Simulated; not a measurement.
Task: Monolayer Hf2S (1T M2X-type, P-3m1 in the vacuum cell, 3 atoms) is relaxed with r²SCAN+D4 (plane waves, PAW). What in-plane lattice and thickness result?

Result: a = 3.437 Å; 2.89 Å between the outermost nuclei.

Electronic character: metallic. Work function: 4.45 eV. Gap with spin–orbit coupling: none. Bader charges: Hf +0.97, S -1.93 e.

The layer was typed in or built on a layer type; whether it exists free-standing was not checked. Symmetry was held in the r²SCAN+D4 relaxation; whether a distortion lowers the energy is not shown. The run is not spin-polarised. Spin–orbit coupling is left out wherever it is not named.

Potentials: the later of the program's two PAW sets.
